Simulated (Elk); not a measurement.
An Elk run on BiTe with settings drawn from a wide range, so not all are converged; totals and levels move with the basis, and no second program has checked them. All numbers below come from DFT, PBE, all-electron APW+lo, Dirac cores, scalar-relativistic bands (Elk 11.2.3 with local patches). Elk's input is in atomic units.

Command: `OMP_NUM_THREADS=1 elk` The run took 78 s on 1 thread of Arm Neoverse N1 (shared host), peak memory 0.19 GiB.

```
tasks
  0
  110
  115

xctype
  20

rgkmax
  8

gmaxvr
  18

lmaxapw
  12

lmaxo
  8

lmaxi
  4

nrmtscf
  2

nempty
  4

epspot
  1e-07

epsengy
  0.0001

maxscl
  100

swidth
  0.002

stype
  3

lradstp
  2

mixtype
  3

hmaxvr
  4

tforce
  .false.

sppath
  './'

avec
  0.00000000000 6.27212065092 6.27212065092
  6.27212065092 0.00000000000 6.27212065092
  6.27212065092 6.27212065092 0.00000000000

atoms
  2
  'Bi.in'
  1
  0.000000000000 0.000000000000 0.000000000000   0.000 0.000 0.000
  'Te.in'
  1
  0.500000000000 0.500000000000 0.500000000000   0.000 0.000 0.000

ngridk
  7 7 7
```

Muffin-tin radii in the species files: Bi 2.24, Te 2.08 bohr.

The cell comes from COD entry 9008604, which wasn't checked; take it as a given geometry. The listed cell was then made from it by scaling, straining or moving an atom.

Spin–orbit coupling is left out, though it moves levels of the heavy atoms by tenths of an eV or more.

Task: What does the run give?

Result: It converged; total energy -28378.4577 Ha, charge error 0.0179 e; sphere charges Bi1 79.54, Te2 48.19 e; gap none; Bi1 core levels 1s 90519.1, 2s 16245.7, 2p1/2 15605.9, 2p3/2 13285.7, 3s 3918.0, 3p1/2 3629.5, 3p3/2 3110.0, 3d3/2 2638.5, 3d5/2 2528.3, 4s 896.3, 4p1/2 770.9, 4p3/2 642.9, 4d3/2 439.3, 4d5/2 415.4, 4f5/2 151.3, 4f7/2 145.8, 5s 153.4, 5p1/2 110.0, 5p3/2 85.3 eV below the Fermi level; 15 SCF iterations.
